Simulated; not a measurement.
Total density of states per atom from plane-wave PAW r²SCAN+D4, in 0.25 eV bins, energy from the Fermi level:

(E (eV), states/eV/atom): (-7.85, 0.22); (-7.60, 0.17); (-7.35, 0.14); (-7.10, 0.13); (-6.85, 0.20); (-6.60, 0.30); (-6.35, 0.05); (-6.10, 0.05); (-5.85, 0.14); (-5.60, 0.21); (-5.35, 0.26); (-5.10, 0.62); (-4.85, 0.42); (-4.60, 0.60); (-4.35, 0.73); (-4.10, 0.72); (-3.85, 0.52); (-3.60, 0.69); (-3.35, 0.46); (-3.10, 0.41); (-2.85, 0.48); (-2.60, 0.64); (-2.35, 0.39); (-2.10, 1.30); (-1.85, 1.01); (-1.60, 0.68); (-1.35, 0.54); (-1.10, 0.17); (-0.85, 0.17); (-0.60, 0.21); (-0.35, 0.16); (-0.10, 0.16); (0.15, 0.18); (0.40, 0.20); (0.65, 0.28); (0.90, 0.28); (1.15, 0.13); (1.40, 0.22); (1.65, 0.32); (1.90, 0.76); (2.15, 0.58); (2.40, 0.56); (2.65, 0.68); (2.90, 0.70); (3.15, 0.70); (3.40, 0.74); (3.65, 0.89); (3.90, 0.88); (4.15, 0.73); (4.40, 0.41); (4.65, 0.56)

**Question.** Which compound is it?
A. TaN4Si2, MA2Z4 (prismatic core, outer Z over the empty site)-type layer
B. ZrGe2P4, MA2Z4 (octahedral core, outer Z over the far inner Z)-type layer
C. HfAs4Ge2, MA2Z4 (octahedral core, outer Z over the far inner Z)-type layer
D. ZrP4Si2, MA2Z4 (octahedral core, outer Z over the far inner Z)-type layer

**Answer.** D, ZrP4Si2, MA2Z4 (octahedral core, outer Z over the far inner Z)-type layer

Space group P-3m1 (MA2Z4 (octahedral core, outer Z over the far inner Z)-type). The layer was typed in or built on a layer type; whether it exists free-standing was not checked. Symmetry was held in the r²SCAN+D4 relaxation; whether a distortion lowers the energy is not shown. The run is not spin-polarised. Spin–orbit coupling is left out wherever it is not named.

Potentials: the later of the program's two PAW sets.
